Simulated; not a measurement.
## BaSrYNbO₆ — 135Ba NMR of the central transition

Cell: a computed structure from the Materials Project (it need not be an observed phase) whose atoms were relaxed with PBE, the cell held.

```cif
data_BaSrYNbO6
_symmetry_space_group_name_H-M 'P-1'
_symmetry_Int_Tables_number 2
_cell_length_a 5.9783
_cell_length_b 5.9835
_cell_length_c 8.4577
_cell_angle_alpha 90.242
_cell_angle_beta 90.206
_cell_angle_gamma 90.228
loop_
_atom_site_label
_atom_site_type_symbol
_atom_site_symmetry_multiplicity
_atom_site_Wyckoff_symbol
_atom_site_fract_x
_atom_site_fract_y
_atom_site_fract_z
Ba Ba 2 i 0.9952 0.9854 0.7502
Sr Sr 2 i 0.5009 0.4768 0.7491
Y5 Y 1 d 0.5000 0.0000 0.0000
Y6 Y 1 g 0.0000 0.5000 0.5000
Nb7 Nb 1 c 0.0000 0.5000 0.0000
Nb8 Nb 1 f 0.5000 0.0000 0.5000
O9 O 2 i 0.2099 0.7611 0.0227
O10 O 2 i 0.2987 0.2676 0.4603
O13 O 2 i 0.2626 0.2937 0.0406
O14 O 2 i 0.2368 0.7924 0.4817
O17 O 2 i 0.4501 0.0360 0.7348
O18 O 2 i 0.0665 0.4897 0.7653
```

One atom of each set is listed.

All values are calculated (DFT, PBE, plane waves and PAW, scalar-relativistic, 420 eV cutoff, Γ-centred 4×4×3 k-points, Fermi–Dirac smearing 0.02 eV), not measured.

135Ba has I = 3/2 and Q = 153.0 mb (Pyykkö 2018); at 21.1 T its Larmor frequency is ν₀ = 89.8 MHz (from the bare nuclear moment; shielding lowers the observed one by a per cent or two). Only the quadrupole interaction is simulated: positions count from each site's isotropic chemical shift, and shift anisotropy, dipolar and J coupling are left out.

(1) What does the 135Ba spectrum (static powder) show for each site?

## Answers

(1) 

```
site          first shell  C_Q (MHz)     η  P_Q (MHz)  δ_QIS (ppm)  breadth (kHz)
  Ba  12 O at 2.74–3.49 Å      -11.3  0.90       12.7         -500            336
```

δ_QIS = −(ν_Q²/30ν₀²)[I(I+1) − 3/4](1 + η²/3) × 10⁶ ppm with ν_Q = 3|C_Q|/[2I(2I−1)]; it falls as 1/B₀² in ppm, and the breadth as 1/B₀ in kHz.

Without spin–orbit coupling (the program notes it for Ba) the gradients can shift by some per cent, and by up to a factor of two, as the program warns.

The relaxation (7 steps) took 2.2 min of wall time (4.3 min of CPU time) and 1.1 GiB at its peak, on 2 threads of Arm Neoverse V2 (aarch64; 8 cores open to the job, memory cap 5.0 GiB, no GPU), a shared host with a load of 0.5 a core.
